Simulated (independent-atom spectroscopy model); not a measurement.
Simulated characterisation of YNiC₂

Density 5.882 g/cm³ (from a DFT-relaxed cell); formula mass 172 g/mol; mass fractions Y 51.8 %, Ni 34.2 %, C 14.0 %.

**Neutron scattering length density.** Calculated from tabulated bound coherent scattering lengths (real part) and cross sections, with absorption scaled as 1/v; nuclear scattering only.

Wavelength 10 Å.

| Item | Value |
| --- | --- |
| Scattering length density | 6.47 × 10⁻⁶ Å⁻² |
| Critical q | 0.0180 Å⁻¹ |
| Absorption coefficient | 0.663 cm⁻¹ |
| Incoherent coefficient | 0.110 cm⁻¹ |
| N × coherent cross section (no crystal structure) | 0.660 cm⁻¹ |
| 1/e length, absorption and incoherent | 12.9 mm |
| X-ray scattering length density at Cu Kα (rₑNΣf₁, Henke) | 44.1 × 10⁻⁶ Å⁻² |

**Ion backscattering.** Calculated for a thin film: kinematic factor at the mean atomic weight, Rutherford cross section in the laboratory frame with L'Ecuyer screening, area = atoms × cross section. Energy loss, isotope splitting and nuclear resonances are left out, resolution is ideal, and atoms about as light as the ion give no peak.

Conditions: 0.1 MeV ¹H ions, scattering angle 150°.

```tsv
energy (keV)	assignment	relative intensity	kinematic factor	cross section (b/sr)
73.1	C	5.0	0.7307	5.26
93.8	Ni	52.8	0.9380	112
95.9	Y	100.0	0.9586	212
```
